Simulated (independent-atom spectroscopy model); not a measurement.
## X-ray reflectivity of SrTiO₃ / InP

Model calculation of the specular X-ray reflectivity by Parratt recursion with Névot-Croce roughness and Henke factors; no beam divergence or background; θ is the grazing angle of incidence, not 2θ. Photon energy 8047.8 eV; layers from the top.

```
 layer  density (g/cm³)  thickness (nm)  roughness of its top (nm)
SrTiO₃             4.52            8.89                       0.78
   InP             4.81       substrate                       0.82
```

| θ (°) | log₁₀ R |
| --- | --- |
| 0.1 | -0.01 |
| 0.15 | -0.02 |
| 0.2 | -0.04 |
| 0.25 | -0.07 |
| 0.3 | -0.30 |
| 0.35 | -1.06 |
| 0.4 | -1.53 |
| 0.45 | -1.85 |
| 0.5 | -2.08 |
| 0.55 | -2.27 |
| 0.6 | -2.45 |
| 0.65 | -2.63 |
| 0.7 | -2.83 |
| 0.75 | -3.02 |
| 0.8 | -3.22 |
| 0.85 | -3.39 |
| 0.9 | -3.54 |
| 0.95 | -3.67 |
| 1 | -3.79 |
| 1.05 | -3.91 |
| 1.1 | -4.04 |
| 1.15 | -4.19 |
| 1.2 | -4.35 |
| 1.25 | -4.51 |
| 1.3 | -4.67 |
| 1.35 | -4.82 |
| 1.4 | -4.94 |
| 1.45 | -5.06 |
| 1.5 | -5.18 |
| 1.55 | -5.30 |
| 1.6 | -5.44 |
| 1.65 | -5.59 |
| 1.7 | -5.75 |
| 1.75 | -5.91 |
| 1.8 | -6.08 |
| 1.85 | -6.22 |
| 1.9 | -6.36 |
| 1.95 | -6.49 |
| 2 | -6.62 |
| 2.05 | -6.76 |
| 2.1 | -6.91 |
| 2.15 | -7.07 |
| 2.2 | -7.25 |
| 2.25 | -7.43 |
| 2.3 | -7.60 |
| 2.35 | -7.76 |
| 2.4 | -7.91 |
| 2.45 | -8.06 |
| 2.5 | -8.21 |
| 2.55 | -8.37 |

The reflectivity stays below one half from 0.3° on. Away from its ends the grid shows no minima deeper than 0.02 in log₁₀ R, and log₁₀ R is -8.4 at 2.55°.
